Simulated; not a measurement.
# A decomposition energy, worked out: Si3S

All numbers below come from an electronic-structure code, DFT PBE, scalar-relativistic, plane waves, PAW. Settings: cutoff 420 eV, Γ-centred meshes spaced at most about 0.3 Å⁻¹, and about 0.25 Å⁻¹ or finer for metals (2π included), Gaussian smearing. No spin polarisation.

The zero of energy is the elements' standard structures at the same level; no fitted shifts are applied.

All energies are static (0 K, no zero-point motion). No dispersion correction is applied, so the spacing and binding between layers, chains or molecules are poorly described (SiS2 Ibam). The reference form of S is held partly by dispersion forces, which this level lacks.

A trial structure of Si3S (reached from: random cell; relaxed: space group Im-3m (No. 229), a = 5.051 Å) has a formation energy of 0.102 eV/atom. It holds Si–Si bonds in all directions (shortest 2.53 Å). At its composition the lowest mixture among the elements and 1 reference phase computed alike (others may be missing) consists of these:

```
      phase             source  ΔE_f (eV/atom)
 Si (solid)            element          -0.001
SiS2 (Ibam)  Materials Project          -0.683
```

The lowest database cell of Si (-0.001) lies slightly below the reference, hence the non-zero entry.

Question: Write the balanced decomposition and find its energy per atom, per formula unit and per mole of formula units.

Answer: Balancing Si and S gives 2 Si3S → 5 Si + SiS2. The left side holds 8 atoms, and the products take 5/8 (Si) and 3/8 (SiS2) of them. The mixture therefore lies at 5/8 × (-0.001) + 3/8 × (-0.683) = -0.257 eV/atom. The reaction energy is -0.257 − (0.102) = -0.359 eV/atom. Times 4 atoms that is -1.436 eV per Si3S, and times 96.485 it is -139 kJ per mole of Si3S. Decomposition is downhill, so the trial structure is unstable against this mixture.
